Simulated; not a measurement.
With PBEsol in a plane-wave PAW code, C in the trigonal phase (R-3m; C on 6c, C on 6c) relaxes to a = 2.459 Å, c = 23.624 Å. C on 6c has 3 nearest neighbours from 1.42 Å (trigonal planar); C on 6c has 3 nearest neighbours from 1.42 Å (trigonal planar).

Electronic character: no gap, with almost no states at the Fermi level (zero-gap or semimetallic).

The workflow started from a Materials Project entry (that database holds measured and hypothetical structures alike); the Crystallography Open Database files this formula in space group No. 166, but the cells were not matched. It is not the phase usual at ambient conditions (space group No. 194, 227). Symmetry was held in the PBEsol relaxation; whether a distortion lowers the energy is not shown. A crystal of weakly bound layers computed without a dispersion correction: the cell and the soft elastic constants depend strongly on that.

Potentials: the later of the program's two PAW sets.
